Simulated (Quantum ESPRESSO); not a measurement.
```cif
data_BrTl
_chemical_formula_sum 'Br1 Tl1'
_space_group_name_H-M_alt 'P 1'
_space_group_IT_number 1
_cell_length_a 3.83540
_cell_length_b 3.83540
_cell_length_c 3.98489
_cell_angle_alpha 90.000
_cell_angle_beta 90.000
_cell_angle_gamma 90.000
loop_
_space_group_symop_operation_xyz
  'x, y, z'
loop_
_atom_site_label
_atom_site_type_symbol
_atom_site_fract_x
_atom_site_fract_y
_atom_site_fract_z
_atom_site_occupancy
Br1 Br 0.50000 0.50000 0.50000 1
Tl1 Tl 0.00000 0.00000 0.00000 1
```

The PBEsol cell relaxed from Materials Project entry mp-22875 was given a biaxial strain of -2 % along x and y, z relaxed, and the atoms were relaxed again.

**Question.** What does norm-conserving PBE (stringent potentials; Quantum ESPRESSO, 90 Ry, no spin-orbit coupling) give for the electronic structure near the Fermi level?

**Answer.** The PBE gap is indirect, 1.49 eV, from Z to X; the smallest direct gap is 1.62 eV. Spin-orbit coupling is left out; with 6p states at a band edge it can lower the gap by many tenths of an eV, most of a small gap.
